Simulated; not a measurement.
An input:

Input:
```yaml
crystal:
  lattice:
    - [-1.9376227255, 1.9376227255, 3.9637793598]
    - [1.9376227255, -1.9376227255, 3.9637793598]
    - [1.9376227255, 1.9376227255, -3.9637793598]
  atoms:
    - { symbol: Tc, position: [0.0, 0.0, 0.0] }
    - { symbol: Pt, position: [0.75, 0.25, 0.5] }
    - { symbol: Pt, position: [0.25, 0.75, 0.5] }
    - { symbol: Pt, position: [0.5, 0.5, 0.0] }
kpoints:
  mp_grid: { grid: [15, 15, 15] }
  band_path:
    path:
      - [[0.0, 0.0, 0.0], [0.0, 0.0, 0.5], [0.25, 0.25, 0.25], [0.0, 0.5, 0.0], [0.0, 0.0, 0.0], [0.5, 0.5, -0.5], [0.309739214, 0.690260786, -0.309739214]]  # Γ-X-P-N-Γ-M-S
      - [[-0.309739214, 0.309739214, 0.309739214], [0.0, 0.0, 0.0]]  # S_0-Γ
      - [[0.0, 0.0, 0.5], [-0.1194784279, 0.1194784279, 0.5]]  # X-R
      - [[0.5, 0.5, -0.1194784279], [0.5, 0.5, -0.5]]  # G-M
    npoints: 12
hamiltonian:
  xc: r2scan
  pseudopotentials: { kind: paw }
scf:
  n_extra_bands: 8
  convergence: { dr2_threshold: 0.0000000001 }
  occupations: { method: gaussian, width: 0.1 }
checkpoint: { write: metal.run }
output:
  forces: true
  stress: true
  eigenvalues: true
  cutoff_correction: 700 eV
  dos:
    e_range: [-15.0, 12.0]
    de: 0.05
    nscf_kmesh: { grid: [23, 23, 23] }
    projected: { site_lists: { cell: [Pt, Tc] } }
```

### Question
How many symmetry operations and irreducible k-points will the run report?

### Answer
16 operations, 288 of 3375 k-points.

### Question
With a cutoff of 500 eV, how many plane waves at Γ?

### Answer
1507.

It took about 8 core-minutes (a rough figure) on shared server cores.

Space group I4/mmm. The workflow started from a Materials Project entry (that database holds measured and hypothetical structures alike); the Crystallography Open Database copy checked does not list it. With Tc and Pt taken as one species the cell is close to the higher symmetry Fm-3m, so it may be an ordered model of a mixed-site phase. Its standing as an ambient phase is unchecked. The r²SCAN relaxation kept the symmetry of its start; whether a distortion lowers the energy is not shown. The run is not spin-polarised. Scalar-relativistic: spin–orbit coupling is off unless named, which matters more the heavier the elements.

Potentials: the later of the program's two PAW sets.

The program is a plane-wave DFT code.
